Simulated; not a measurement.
Ga2S3:
```yaml
crystal:
  lattice:
    - [5.56096, 3.19629, 0.00000]
    - [-5.56096, 3.19629, 0.00000]
    - [-3.60972, 0.00000, 6.00209]
  atoms:
    - { symbol: Ga, position: [0.86413, 0.26958, 0.38063] }
    - { symbol: Ga, position: [0.73042, 0.13587, 0.88063] }
    - { symbol: Ga, position: [0.55319, 0.64033, 0.37164] }
    - { symbol: Ga, position: [0.35967, 0.44681, 0.87164] }
    - { symbol: S, position: [0.56305, 0.24436, 0.49491] }
    - { symbol: S, position: [0.75564, 0.43695, 0.99491] }
    - { symbol: S, position: [0.23899, 0.59390, 0.48687] }
    - { symbol: S, position: [0.40610, 0.76101, 0.98687] }
    - { symbol: S, position: [0.08986, 0.08304, 0.01693] }
    - { symbol: S, position: [0.91696, 0.91014, 0.51693] }
```

Relaxed with PBEsol. Special points in fractions of this cell's reciprocal vectors: Γ (0.000, 0.000, 0.000); C (0.362, 0.362, 0.000); C2 (-0.362, 0.638, 0.000); Y2 (-0.500, 0.500, 0.000); M2 (-0.500, 0.500, 0.500); D (-0.270, 0.730, 0.500); D2 (0.270, 0.270, 0.500); A (0.000, 0.000, 0.500); L2 (0.000, 0.500, 0.500); V2 (0.000, 0.500, 0.000).

Q: List the band energies nearest the valence-band maximum at these points for DFT-PBEsol with PAW potentials.

A: In eV from the valence-band maximum; about four levels below and three above (degenerate sets whole), none deeper than 8.9 eV; points with the same levels are listed once.

```
k                     below                above
--  -----------------------  -------------------
Γ    -1.07 -0.69 -0.51 0.00       1.76 2.23 3.01
C   -1.55 -1.32 -1.17 -0.23       2.35 2.52 2.66
Y2  -1.82 -1.52 -1.48 -0.27       2.54 2.90 3.11
M2  -1.50 -1.50 -0.61 -0.61  2.44 2.44 3.24 3.24
D   -1.46 -1.46 -0.66 -0.66  2.60 2.60 2.94 2.94
A   -1.13 -1.13 -0.61 -0.61  2.85 2.85 3.56 3.56
L2  -1.70 -1.20 -0.95 -0.61       2.41 2.89 3.31
V2  -1.52 -1.38 -1.20 -0.14       2.40 2.54 3.06
```

Space group Cc. The workflow started from a Materials Project entry (that database holds measured and hypothetical structures alike); the Crystallography Open Database files this formula in space group No. 9, but the cells were not matched. Its standing as an ambient phase is unchecked. Symmetry was held in the PBEsol relaxation; its stability against distortions is not shown here. Spin–orbit coupling is left out wherever it is not named.

Potentials: the later of the program's two PAW sets.
